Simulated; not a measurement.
The following input was run with an electronic-structure code.

```yaml
crystal:
  lattice:
    - [-1.6887692314, 1.6887692314, 4.5259080997]
    - [1.6887692314, -1.6887692314, 4.5259080997]
    - [1.6887692314, 1.6887692314, -4.5259080997]
  atoms:
    - { symbol: Ti, position: [0.0, 0.0, 0.0] }
    - { symbol: Nb, position: [0.656865, 0.656865, 0.0] }
    - { symbol: Nb, position: [0.343135, 0.343135, 0.0] }
basis:
  ecutwfc: 420
kpoints:
  mp_grid: { grid: [18, 18, 18] }
hamiltonian:
  xc: pbe
scf:
  occupations: { method: gaussian, width: 0.1 }
output:
  forces: true
  stress: true
  eigenvalues: true
```

Launched with
```bash
dft run input.yaml --threads 1 --pin off --max-ram 1331MiB --backend cpu --events-out ev --progress --plain --runs-dir out
```

Level of theory: DFT PBE, scalar-relativistic, plane waves, PAW.

From the run's log, abridged (iterations and final results):

```
SCF iter   1: F=—  HF=-11603.864906 eV  |F-HF|=—  |Δ(HF+E_count)|=         —  Δρ=3.41e-3  dr2=7.54e-3  ethr=1.77e-3  ⟨swp⟩=4.2  Hψ=41164  notcnv=0
SCF iter   2: F=—  HF=-11603.864864 eV  |F-HF|=—  |Δ(HF+E_count)|=   4.20e-5  Δρ=1.82e-3  dr2=1.83e-3  ethr=1.98e-5  ⟨swp⟩=1.7  Hψ=16781  notcnv=0
SCF iter   3: F=—  HF=-11603.864742 eV  |F-HF|=—  |Δ(HF+E_count)|=   1.21e-4  Δρ=3.17e-4  dr2=4.52e-5  ethr=4.81e-6  ⟨swp⟩=2.2  Hψ=14085  notcnv=0
SCF iter   4: F=—  HF=-11603.864734 eV  |F-HF|=—  |Δ(HF+E_count)|=   8.35e-6  Δρ=7.37e-5  dr2=2.93e-6  ethr=1.19e-7  ⟨swp⟩=2.2  Hψ=15088  notcnv=0
SCF iter   5: F=—  HF=-11603.864733 eV  |F-HF|=—  |Δ(HF+E_count)|=   4.51e-7  Δρ=1.50e-5  dr2=1.05e-7  ethr=7.72e-9  ⟨swp⟩=2.4  Hψ=17216  notcnv=0
SCF iter   6: F=-11603.864733 eV  HF=-11603.864733 eV  |F-HF|=9.64e-11  |Δ(HF+E_count)|=   2.42e-9  Δρ=2.82e-6  dr2=2.45e-9  ethr=2.63e-10  ⟨swp⟩=3.5  Hψ=32539  notcnv=0
SCF 1 converged in 6 iterations: F = -11603.864733 eV  dr2 = 2.45e-9
SCF converged after 6 iterations
Free energy (F): -11603.864733 eV
Harris-Foulkes:  -11603.864733 eV  (|F-HF|=9.64e-11)
Internal energy: -11603.839850 eV  (E = F + TS)
E sigma→0 (E₀):  -11603.852292 eV
Entropy (-TS):   -0.024883 eV (-8.294 meV/atom)
Fermi energy:    16.991071 eV
--- Per-component energies (eV) ---
  E_band       = -267.367494
  E_kinetic    = 1066.809455
  E_local      = -2155.378065  (includes V_loc(G=0)·N_el)
  E_nonlocal   = 249.007749
  E_hartree    = 754.742992
  E_xc         = -449.970733
  E_vxc        = -549.783691  (∫ρ·V_xc dr)
  E_paw        = -7195.234941  (= ΣΔE_a)
  E_vpaw       = -387.509007  (= ΣTr[D̂ρ^β])
  E_aug_tail   = 0.000136  (compensation charges beyond the density's cutoff)
  E_ewald      = -3873.816442
  E_smearing   = -0.024883  (= −TS)
--- Forces (eV/Å), atoms counted from 1 ---
  atom   1  Ti     0.00000000     0.00000000     0.00000000
  atom   2  Nb     0.00000000     0.00000000     1.56036017
  atom   3  Nb     0.00000000     0.00000000    -1.56036017
--- Stress (GPa, compression-positive) ---
        5.064672       0.000000       0.000000
        0.000000       5.064672       0.000000
        0.000000       0.000000       6.100583
  P = ⅓ Tr σ = 5.4100 GPa (54.100 kbar)
--- Band table (eV; the first three rows and the last of 480) ---
  k-point 0: bands = ["-39.1869", "-37.3141", "-37.1053", "-15.5482", "-15.4751", "-15.4751", "-13.8210", "-13.4004", "-13.4004", "-13.0197", "-13.0197", "-12.8940", "10.9379", "14.7580", "14.7815", "14.8441", "15.7419", "16.8117", "18.0822", "18.0822", "18.3007", "18.3007", "18.6934"]
  k-point 1: bands = ["-39.1858", "-37.3116", "-37.1069", "-15.5508", "-15.4787", "-15.4775", "-13.8113", "-13.4087", "-13.3926", "-13.0435", "-13.0217", "-12.8940", "11.0533", "14.8004", "14.8375", "14.8652", "15.7306", "16.8175", "17.9526", "18.0326", "18.1392", "18.3584", "18.3692"]
  k-point 2: bands = ["-39.1829", "-37.3042", "-37.1115", "-15.5568", "-15.4891", "-15.4839", "-13.7885", "-13.4324", "-13.3725", "-13.1069", "-13.0272", "-12.8936", "11.3860", "14.9255", "14.9297", "14.9984", "15.6558", "16.8155", "17.3840", "17.5774", "17.8918", "18.4966", "18.5645"]
  k-point 479: bands = ["-39.1837", "-37.2699", "-37.1556", "-15.5176", "-15.4865", "-15.4865", "-13.4453", "-13.3918", "-13.3918", "-13.3187", "-13.0114", "-13.0114", "13.0748", "13.0819", "13.4033", "13.8833", "16.8374", "16.8374", "17.6867", "17.8299", "17.8299", "17.9433", "18.2390"]
```

Self-consistency was reached.

Spin polarisation was left out, and a magnetic state may lie lower.

Cost: the PBE single point behind this (3 atoms in its input) took 9.9 s of wall time on one thread (processor not recorded). The program was a development build.
